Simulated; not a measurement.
Here is the system:

YCo2Ge2:
```
CELL_PARAMETERS angstrom
     -1.96119     1.96119     5.04269
      1.96119    -1.96119     5.04269
      1.96119     1.96119    -5.04269
ATOMIC_POSITIONS crystal
  Y  0.00000 0.00000 0.00000
  Co 0.75000 0.25000 0.50000
  Co 0.25000 0.75000 0.50000
  Ge 0.62841 0.62841 0.00000
  Ge 0.37159 0.37159 0.00000
```

This is the r²SCAN-relaxed structure.

Q: All from r²SCAN in a plane-wave PAW code, unless another level is named. Estimate the electronic character.

A: metallic (no gap).

Q: Predict the formation energy from the elements (no fitted shifts).

A: -0.55 eV/atom.

Q: And the density of states at the Fermi level?

A: 0.46 states/eV per atom (mean over ±0.08 eV).

Space group I4/mmm. The workflow started from a Materials Project entry (that database holds measured and hypothetical structures alike); the Crystallography Open Database copy checked does not list it. Its standing as an ambient phase is unchecked. The cell was relaxed with r²SCAN under the symmetry of its start; whether a distortion lowers the energy is not shown. The run is not spin-polarised. The references are the lowest solids computed at this level, not always the standard phases. Scalar-relativistic: spin–orbit coupling is off unless named, which matters more the heavier the elements.

Potentials: the later of the program's two PAW sets.
